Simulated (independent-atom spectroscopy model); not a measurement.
Calculated thin-foil intensities (RBEB ionisation, xraylib yields and rates) for an ideal detector. Only a fixed set of main lines is modelled (Kα, Kβ; from Sc Lℓ, Lη, Lα, Lβ1-4,6,15, Lγ1-3; from Gd Mα and Mβ, which are rough), and Siegbahn partners within 80 eV are merged at their weighted mean. Lines under 0.5 % are left out. Conditions: 120 keV beam, spectrum up to 20 keV.

Task: Every element of the compound shows at least one peak. Which elements are present, and in what ratio?

```csv
energy (keV),relative intensity
0.615,1.2
0.705,11.5
0.718,3.3
0.792,0.65
1.348,100.0
1.388,35.4
2.422,49.1
2.525,25.0
5.943,3.5
6.400,14.4
6.716,80.9
6.790,0.92
7.058,1.9
7.471,6.7
7.526,35.5
7.635,0.81
7.653,9.3
7.910,13.7
8.757,6.2
9.072,3.9
9.419,1.4
10.731,2.7
10.839,23.5
12.691,1.1
12.976,5.1
13.024,8.8
13.211,1.2
15.248,1.8
```

In this model the signal per atom, relative to the largest, is 0.588 for the peak at 6.400, 0.679 for the peak at 1.348, 1.00 for the peak at 2.422.

Result: Ho₆FeBi₂. Assignments: 0.615 Fe Lℓ, 0.705 Fe Lα1,2, 0.718 Fe Lβ1, 0.792 Fe Lβ3,4, 1.348 Ho Mα1,2, 1.388 Ho Mβ, 2.422 Bi Mα1,2, 2.525 Bi Mβ, 5.943 Ho Lℓ, 6.400 Fe Kα1,2, 6.716 Ho Lα1,2, 6.790 Ho Lη, 7.058 Fe Kβ1,3, 7.471 Ho Lβ4, 7.526 Ho Lβ1, 7.635 Ho Lβ6, 7.653 Ho Lβ3, 7.910 Ho Lβ2,15, 8.757 Ho Lγ1, 9.072 Ho Lγ2,3, 9.419 Bi Lℓ, 10.731 Bi Lα2, 10.839 Bi Lα1, 12.691 Bi Lβ4, 12.976 Bi Lβ2,15, 13.024 Bi Lβ1, 13.211 Bi Lβ3, 15.248 Bi Lγ1. Intensity over signal per atom gives Fe 14.4/0.588 ≈ 25, Ho 100.0/0.679 ≈ 150, Bi 49.1/1.00 ≈ 49, in the ratio 1 : 6 : 2.
